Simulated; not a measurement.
# Is this BAs stable against decomposition?

Computed with DFT PBE, scalar-relativistic, plane waves, PAW. Settings: cutoff 420 eV, Γ-centred meshes spaced at most about 0.3 Å⁻¹ (2π included), Gaussian smearing. No spin polarisation.

The zero of energy is the elements' standard structures at the same level; no fitted shifts are applied.

Temperature and zero-point effects are left out. Weakly bound directions are ill-defined at this level, which has no dispersion term (BAs C2). The reference form of As is held partly by dispersion forces, which this level lacks.

The competitors are the elements and 2 reference phases of this chemical system (from databases or known types: B6As, BAs), relaxed at the same level; other known phases may be missing.

The candidate was reached from: 5-, 6-connected net, elements by coordination.

```cif
data_structure
_symmetry_space_group_name_H-M 'P 1'
_symmetry_Int_Tables_number 1
_cell_length_a 3.3636
_cell_length_b 3.3636
_cell_length_c 13.9879
_cell_angle_alpha 91.632
_cell_angle_beta 91.632
_cell_angle_gamma 61.146
_cell_volume 138.54
loop_
_atom_site_label
_atom_site_type_symbol
_atom_site_fract_x
_atom_site_fract_y
_atom_site_fract_z
_atom_site_occupancy
B1 B 0.46293 0.22836 0.49249 1
B2 B 0.77164 0.53707 0.50752 1
B3 B 0.69434 0.92631 0.60089 1
B4 B 0.07369 0.30566 0.39911 1
As1 As 0.66880 0.98741 0.94796 1
As2 As 0.01259 0.33120 0.05204 1
As3 As 0.75168 0.95332 0.33693 1
As4 As 0.04668 0.24832 0.66307 1
```

Task: Is it stable, and against what?

Result: Not stable. Its formation energy is 0.256 eV/atom. The lowest competing mixture at this composition is this:

| phase | space group | source | share of atoms | ΔE_f (eV/atom) |
| --- | --- | --- | --- | --- |
| As | - | element | 0.4167 | -0.0005 |
| B6As | R-3m (No. 166) | Materials Project | 0.5833 | -0.174 |

The lowest database cell of As (-0.0005) lies slightly below the reference, hence the non-zero entry.

The mixture lies at -0.102 eV/atom, and the candidate lies 0.36 eV/atom above it. The candidate matches no cell in the subsets of the Crystallography Open Database and the Materials Project at hand. A phase this far over the hull is unlikely to be made. The Crystallography Open Database lists this formula in another space group (No. 216). 
